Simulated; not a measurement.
A: LiH (rock salt), a = 4.0054 Å, b = 4.0054 Å, c = 4.0054 Å, α = 90.00°, β = 90.00°, γ = 90.00°
B: hypothetical BiB (zinc blende), a = b = c = 5.4905 Å, α = β = γ = 90.00°
C: Na₂Te (anti-fluorite), a = b = c = 7.279 Å, α = β = γ = 90.00°
D: W (bcc, W type), a = b = c = 3.1693 Å, α = β = γ = 90.00°

Scan: energy against volume (even scaling of the relaxed cell, symmetry kept). One method and one kind of scan serve all of them; meshes and ranges differ. All were relaxed with their symmetry unable to fall. BiB was placed on the zincblende prototype; in this space group it isn't among the measured cells at hand, so it is a hypothetical phase, unless it forms under other conditions. Spin-orbit coupling is left out. W is run without spin polarisation.

Question: Put the candidates in order of bulk modulus (fitted), highest first, for r2SCAN (plane waves to 500 eV, PAW, scalar-relativistic).

Answer: D (319 GPa), B (79.5 GPa), A (36.2 GPa), C (20.7 GPa)

(Under strain, the slope of the energy per volume gives the stress and its curvature an elastic modulus.)
